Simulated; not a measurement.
# Ba₂Mg₃Al: do the settings matter for the field gradients?

Cell: a refined structure from the COD, atoms as given.

```cif
data_Ba2Mg3Al
_symmetry_space_group_name_H-M 'P6_3/mmc'
_symmetry_Int_Tables_number 194
_cell_length_a 6.2889
_cell_length_b 6.2889
_cell_length_c 20.6050
_cell_angle_alpha 90.000
_cell_angle_beta 90.000
_cell_angle_gamma 120.000
loop_
_atom_site_label
_atom_site_type_symbol
_atom_site_symmetry_multiplicity
_atom_site_Wyckoff_symbol
_atom_site_fract_x
_atom_site_fract_y
_atom_site_fract_z
Ba1 Ba 4 e 0.0000 0.0000 0.4054
Ba5 Ba 4 f 0.3333 0.6667 0.3444
Mg9 Mg 6 h 0.3203 0.1601 0.2500
Mg15 Mg 6 g 0.0000 0.5000 0.5000
Al Al 4 f 0.3333 0.6667 0.6442
```

One atom of each set is listed.

Reference run. Level of theory: DFT, PBE, plane waves and PAW, scalar-relativistic, 420 eV cutoff, Γ-centred 6×6×2 k-points, Fermi–Dirac smearing 0.05 eV.

Q: The input is changed as follows: `crystal.lattice`: [[6.2889, 0.0, 0.0], [-3.14445, 5.4463471619, 0.0], [0.0, 0.0, 20.605]] → [[3.32794124, 0.0, 0.0], [-1.66397062, 2.88208165, 0.0], [0.0, 0.0, 10.90369209]]; `scf.max_iter`: not typed → 60. What happens to V_zz (10²¹ V/m²) and η?

A: 

```json
{"site": "Ba1", "V_zz reference": "0.96", "η reference": "0.00", "V_zz changed": "-6.98", "η changed": "0.00"}
{"site": "Ba5", "V_zz reference": "1.44", "η reference": "0.00", "V_zz changed": "-12.00", "η changed": "0.00"}
{"site": "Mg9", "V_zz reference": "0.72", "η reference": "0.12", "V_zz changed": "-4.48", "η changed": "0.01"}
{"site": "Mg15", "V_zz reference": "0.74", "η reference": "0.64", "V_zz changed": "-5.71", "η changed": "0.93"}
{"site": "Al", "V_zz reference": "1.14", "η reference": "0.00", "V_zz changed": "-1.02", "η changed": "0.00"}
```

The largest change of V_zz is on Ba5, from 1.44 to -12.00. Where |V_zz| stays above 0.1, η moves most on Mg15, from 0.64 to 0.93. V_zz changes sign on Ba5 (same axis), Al (same axis), Ba1 (same axis), Mg15 (axis turned by 20°), Mg9 (same axis). At these positions the changed run has forces up to 17.8 eV/Å, so its atoms aren't at their own equilibrium. Its pressure is 2264 GPa, against 2 GPa in the reference run. SCF iterations: 7 and 11. New warnings: efg cores unanswered. The changed input holds a lattice far too small, so its numbers aren't properties of the crystal.

On the reference run: The largest force is 0.7 eV/Å, so the atoms aren't at the calculated equilibrium and relaxing them would move these values. With no gap above 0.1 eV, as in a metal, the gradients can converge slowly in k. Without spin–orbit coupling (the program notes it for Ba) the gradients can shift by some per cent, and by up to a factor of two, as the program warns.

Time and hardware: of two timed runs behind this (inputs of 24 atoms), the shorter needed 14 s of wall time and the longer 22 s, on 2 threads of AMD EPYC 9R45 (Zen 5). Launch command: `dft run input.yaml --threads 2 --pin off --max-ram 5120MiB --backend cpu --events-out ev --progress --plain --runs-dir out`. The hosts were shared, and the program was a development build.
